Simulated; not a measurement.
## Property card for AlCo

AlCo:
```cif
data_Al4Co4
_chemical_formula_sum 'Co4 Al4'
_space_group_name_H-M_alt 'Fm-3m'
_space_group_IT_number 225
_space_group_name_Hall '-F 4 2 3'
_cell_length_a 4.73179
_cell_length_b 4.73179
_cell_length_c 4.73179
_cell_angle_alpha 90.000
_cell_angle_beta 90.000
_cell_angle_gamma 90.000
loop_
_atom_site_label
_atom_site_type_symbol
_atom_site_symmetry_multiplicity
_atom_site_Wyckoff_symbol
_atom_site_fract_x
_atom_site_fract_y
_atom_site_fract_z
_atom_site_occupancy
Co1 Co 4 a 0.00000 0.00000 0.00000 1
Al1 Al 4 b 0.50000 0.50000 0.50000 1
```
(The calculation used a cell of 2 atoms; values per cell refer to that cell.)

Space group Fm-3m (No. 225), rock salt; conventional cell a = 4.7318 Å, b = 4.7318 Å, c = 4.7318 Å, α = 90.00°, β = 90.00°, γ = 90.00°.

Method: plane-wave PAW PBEsol. Geometry: relaxed at this level of theory. Other levels are named where they apply.

### Cell and energy

Volume per atom: 13.24 Å³
Density: 5.39 g/cm³
Formation energy from the elements (no fitted shifts): 26 kJ/mol of atoms

### Electronic structure

- Electronic character: metallic (no gap)
- Density of states at the Fermi level: 0.47 states/eV per atom (mean over ±0.08 eV)

### Magnetism

- Magnetic order: non-magnetic (starting moments vanished)

### Mechanics

Bulk modulus (Birch–Murnaghan fit): 132 GPa
Pressure derivative B′: 4.1
Elastic constants (relaxed ions, GPa): C11 = 302, C12 = 46.1, C44 = -87.9
Mechanical stability: unstable (C has a negative eigenvalue)

### Phonons

Highest zone-centre frequency: 333 cm⁻¹
Zone-centre stability: no imaginary mode at Γ

The start of the workflow was typed in or built on a structure type; neither database checked (COD, Materials Project) lists it. Whether it is the stable phase at ambient conditions was not checked. The cell was relaxed with PBEsol under the symmetry of its start. The workflow began spin-polarised and lost its moments. Its formation energy is positive at this level, so the cell may be metastable or incomplete. As this level gives no gap, shear constants depend on the k-mesh and smearing (Fermi–Dirac, 0.1 eV here). As this level gives no gap, phonon frequencies hold no LO–TO term and depend on the k-mesh and smearing (Fermi–Dirac, 0.1 eV here). On the denser mesh and wider smearing of the elastic run this cell carries a stress of 0.3 GPa. The references are the lowest solids computed at this level, not always the standard phases.

Potentials: the earlier of the program's two PAW sets. The files were generated under PBE; for other functionals the program regenerates the frozen cores, and for LDA and PBEsol the local potential too.
